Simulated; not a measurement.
## How far is this ScAl3 from the hull?

Theory: DFT PBE, scalar-relativistic, plane waves, PAW. Settings: cutoff 420 eV, Γ-centred meshes spaced at most about 0.3 Å⁻¹, and about 0.25 Å⁻¹ or finer for metals (2π included), Gaussian smearing. No spin polarisation.

Energies over the elements count from the elements' standard structures at the same level, with no fitted energy shifts.

These are static total energies at zero pressure.

The competitors are the elements and 5 reference phases of this chemical system (from databases or known types: Sc2Al, Sc3Al, ScAl, ScAl2, ScAl3), relaxed at the same level; other known phases may be missing.

The candidate was reached from: random cell.

```
CELL_PARAMETERS angstrom
5.24466 0.00000 0.00000
-2.62233 4.54201 0.00000
0.00000 0.00000 5.08972
ATOMIC_POSITIONS crystal
Sc 0.00000 0.00000 0.00000
Al 0.16650 0.83350 0.50000
Al 0.16650 0.33299 0.50000
Al 0.66701 0.83350 0.50000
```

Question: Is it stable, and against what?

Answer: Not the lowest form: another structure of the same formula lies lower. Its formation energy is 0.648 eV/atom. The lowest competing phase at this composition is this:

| phase | space group | source | share of atoms | ΔE_f (eV/atom) |
| --- | --- | --- | --- | --- |
| ScAl3 | Pm-3m (No. 221) | Materials Project | 1.0000 | -0.453 |

The candidate lies 1.10 eV/atom above this phase. The candidate matches no cell in the subsets of the Crystallography Open Database and the Materials Project at hand. A phase this far over the hull is unlikely to be made.
